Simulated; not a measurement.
Two inputs for ZnS with Cd replacing Zn

Cell: a supercell of ZnS (space group P6_3mc) built from a COD entry, with all atoms left at the host's positions.

```xyz
32
Lattice="7.6454 0.0000 0.0000 -3.8227 6.6211 0.0000 0.0000 0.0000 12.5200" Properties=species:S:1:pos:R:3 pbc="T T T"
Cd    0.0000    0.0000    0.0000
Zn   -1.9114    3.3106    0.0000
Zn    3.8227    0.0000    0.0000
Zn    1.9114    3.3106    0.0000
Zn    0.0000    0.0000    6.2600
Zn   -1.9114    3.3106    6.2600
Zn    3.8227    0.0000    6.2600
Zn    1.9114    3.3106    6.2600
Zn    0.0000    2.2070    3.1300
Zn   -1.9114    5.5176    3.1300
Zn    3.8227    2.2070    3.1300
Zn    1.9113    5.5176    3.1300
Zn    1.9114    1.1035    9.3900
Zn    0.0000    4.4141    9.3900
Zn    5.7341    1.1035    9.3900
Zn    3.8227    4.4141    9.3900
S     0.0000    0.0000    2.3475
S    -1.9114    3.3106    2.3475
S     3.8227    0.0000    2.3475
S     1.9114    3.3106    2.3475
S     0.0000    0.0000    8.6075
S    -1.9114    3.3106    8.6075
S     3.8227    0.0000    8.6075
S     1.9114    3.3106    8.6075
S     0.0000    2.2070    5.4775
S    -1.9114    5.5176    5.4775
S     3.8227    2.2070    5.4775
S     1.9113    5.5176    5.4775
S     1.9114    1.1035   11.7375
S     0.0000    4.4141   11.7375
S     5.7341    1.1035   11.7375
S     3.8227    4.4141   11.7375
```

Sites (sets of like atoms) are named by element and the number of their first atom in this list.

Reference run. Method: Kohn–Sham DFT, PBE, plane waves and PAW, scalar-relativistic, 420 eV cutoff, Γ-centred 3×3×2 k-points, Fermi–Dirac smearing 0.01 eV.

(1) The input is changed as follows: `total_charge`: not typed → 1; `kpoints.mp_grid.grid`: [3, 3, 2] → [4, 4, 3]. What happens to V_zz (10²¹ V/m²) and η?

Results:

(1) 

| site | atom | V_zz reference | η reference | V_zz changed | η changed |
| --- | --- | --- | --- | --- | --- |
| Cd | 1 | 0.52 | 0.00 | -0.017 | 0.00 |
| Zn2 | 2 | 0.26 | 0.16 | 0.10 | 0.84 |
| Zn5 | 5 | 0.25 | 0.00 | 0.21 | 0.00 |
| Zn6 | 6 | 0.18 | 0.07 | 0.16 | 0.13 |
| S17 | 17 | -1.15 | 0.00 | -1.12 | 0.00 |
| S18 | 18 | 0.11 | 0.93 | 0.12 | 0.96 |
| S21 | 21 | 0.20 | 0.00 | -0.12 | 0.00 |
| S22 | 22 | 0.14 | 0.20 | 0.12 | 0.47 |
| S25 | 25 | 0.21 | 0.11 | 0.089 | 0.35 |
| S27 | 27 | 0.26 | 0.00 | 0.078 | 0.00 |
| S29 | 29 | -1.40 | 0.24 | -0.88 | 0.31 |
| S30 | 30 | 0.15 | 0.00 | -0.29 | 0.00 |

The largest change of V_zz along a kept axis is on Cd, from 0.52 to -0.017. On S29 V_xx and V_yy change places (or their axes turn by over 50°), so the two values of η hide a larger change. V_zz changes sign on S21 (same axis), S30 (same axis). On Zn2, S22, S18, Zn9, Zn13 (not all in the table) the largest principal value lies along another axis in the second run, so the two V_zz can't be compared directly. The table leaves out 4 of the 16 sites, with |V_zz| up to 0.14; their tensors move by 0.12 at most along any direction. The statements above cover all sites. The changed cell holds a charge of +1 on a uniform background, so it isn't the same centre. It has an odd number of electrons and no spin polarisation, so the extra carrier is shared by both spins and spread out, where a real one carries spin and can localise. The gap no longer holds the Fermi energy in the changed run, so its gradients also hang on the k-mesh and the smearing. SCF iterations: 8 and 11.

On the reference run: The defect repeats with the cell of 32 atoms, so it feels its images: sites between two images don't show the values beside a lone defect, and zeros or small values of η there can come from the images' arrangement. S and Zn carry a gradient in the pure host already, so the values there aren't the defect's effect alone. Without spin–orbit coupling (the program notes it for Cd) the gradients can shift by some per cent, and by up to a factor of two, as the program warns. The neighbours have not yet relaxed around the defect (largest force 1.9 eV/Å), so a real crystal will differ.

Timing: of two timed runs behind this (inputs of 32 atoms), the shorter needed 87 s of wall time and the longer 2.5 min, on one thread of Intel Xeon Platinum 8375C (Ice Lake). Launch command: `dft run input.yaml --threads 1 --pin off --max-ram 3072MiB --backend cpu --events-out ev --progress --plain --runs-dir out`. The machines were shared, and the program was a development build.
